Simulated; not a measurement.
This is a known allotrope of Li, reached from a generated start. Known forms of Li include space group No. 229.

The end point of a relaxation of Li. Space group P6₃/mmc (No. 194), hcp (Mg type). Level of theory: PBE (plane waves to 420 eV, PAW, scalar-relativistic).

```cif
data_Li2
_chemical_formula_sum 'Li2'
_space_group_name_H-M_alt 'P 1'
_space_group_IT_number 1
_cell_length_a 3.06436
_cell_length_b 3.06436
_cell_length_c 4.97461
_cell_angle_alpha 90.000
_cell_angle_beta 90.000
_cell_angle_gamma 120.000
loop_
_space_group_symop_operation_xyz
  'x, y, z'
loop_
_atom_site_label
_atom_site_type_symbol
_atom_site_fract_x
_atom_site_fract_y
_atom_site_fract_z
_atom_site_occupancy
Li1 Li 0.66667 0.33333 0.75000 1
Li2 Li 0.33333 0.66667 0.25000 1
```

```json
{
 "volume_per_atom": "20.23 Å³",
 "shortest_distances": "Li–Li 3.05 Å",
 "k-mesh": "17×17×10"
}
```

No spin polarisation in the result.

The run could not lose the symmetry of its start.
